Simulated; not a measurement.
**Property card for two-dimensional Ta2F2N**

Ta₂F₂N:
```
CELL_PARAMETERS angstrom
      2.83839     0.00000     0.00000
     -1.41919     2.45811     0.00000
      0.00000     0.00000    38.00000
ATOMIC_POSITIONS crystal
  F  0.33333 0.66667 0.42132
  Ta 0.66667 0.33333 0.46121
  N  0.00000 0.00000 0.50000
  Ta 0.33333 0.66667 0.53879
  F  0.66667 0.33333 0.57868
```
The layer is periodic in x and y and isolated along z.

Method: the unnamed program at the r²SCAN+D4 level (PAW). Lattice and atoms are relaxed at this level; other levels are named.

**Structure**

```json
{
 "In-plane lattice": "a = 2.838 Å",
 "distance_between_the_outermost_nuclei": "5.98 Å"
}
```

**Electronic structure**

```json
{
 "electronic_character": "metallic",
 "work_function": "4.94 eV",
 "Gap with spin–orbit coupling": "none"
}
```

**Charges**

```json
{
  "bader_charges": "F -0.74, Ta +1.59, N -1.71 e"
}
```

Space group P-3m1 (M2XT2 MXene (fcc sites)-type). The layer was typed in or built on a layer type; whether it exists free-standing was not checked. The cell was relaxed with r²SCAN+D4 under the symmetry of its start; its stability against distortions is not shown here. The workflow began spin-polarised and lost its moments. Scalar-relativistic: spin–orbit coupling is off unless named, which matters more the heavier the elements.

Potentials: the later of the program's two PAW sets.
